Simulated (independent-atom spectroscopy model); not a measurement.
## Electron backscattering and penetration of InP

Material: InP, density 4.81 g/cm³ (nominal value). Monte Carlo simulation with 6000 electron tracks, free-atom Dirac elastic cross sections and the Joy-Luo stopping power; no straggling, secondaries or channelling.

Beam tilt 0° from the normal.

| beam (keV) | backscatter coefficient | mean exit energy / beam energy | depth holding 99 % of tracks (nm) | median deposition depth (nm) | radius holding 90 % of exits (nm) |
| --- | --- | --- | --- | --- | --- |
| 15 | 0.35 | 0.71 | 1200 | 370 | 680 |
| 25 | 0.37 | 0.72 | 2800 | 840 | 1500 |
| 50 | 0.36 | 0.72 | 8700 | 2600 | 4900 |

Run: 3.0 s of CPU time on 1 thread of Intel(R) Xeon(R) Processor @ 2.60GHz (shared host), peak memory 0.87 GiB.
